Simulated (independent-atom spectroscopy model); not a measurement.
Simulated without chemical shifts from Dirac-Slater cross sections, dipole angular factors and TPP-2M paths; analyser transmission is flat. The TPP-2M gap parameter is set to 0, which shortens the paths if the solid is an insulator. Listed are full shells bound by more than 14 eV, with kinetic energy above 150 eV and area above 1 % of the strongest (a doublet is listed only if both partners pass the cuts on binding and kinetic energy, and then whole if its stronger partner passes 1 %); Auger lines and the 2s levels of N, O and F are left out, and shallow levels are bands in real solids. Conditions: photon energy 1486.7 eV, 54.7° between source and analyser; density 3.809 g/cm³.

Task: Which composition gives this spectrum?

```
binding energy (eV)  relative intensity
               15.3                11.0
               16.3                 5.8
               30.5                 6.7
               66.2                18.9
               68.0                 9.8
              110.8                11.4
              112.0                63.3
              113.0                43.5
              239.1                95.1
              248.7                48.9
              326.7                40.1
              532.0                56.0
              852.7               100.0
              870.0                50.7
             1008.6                30.1
```

In this model the signal per atom, relative to the largest, is 0.475 for the peak at 239.1, 1.00 for the peak at 852.7, 0.280 for the peak at 532.0.

A. Rb₂NiO₂
B. Rb₂NiO₄
C. Rb₂Ni₃O₄
D. Rb₃NiO₂

Result: A. Assignments: 15.3 Rb 4p3/2, 16.3 Rb 4p1/2, 30.5 Rb 4s, 66.2 Ni 3p3/2, 68.0 Ni 3p1/2, 110.8 Ni 3s, 112.0 Rb 3d5/2, 113.0 Rb 3d3/2, 239.1 Rb 3p3/2, 248.7 Rb 3p1/2, 326.7 Rb 3s, 532.0 O 1s, 852.7 Ni 2p3/2, 870.0 Ni 2p1/2, 1008.6 Ni 2s. Intensity over signal per atom gives Rb 95.1/0.475 ≈ 200, Ni 100.0/1.00 ≈ 100, O 56.0/0.280 ≈ 200, in the ratio 2 : 1 : 2.
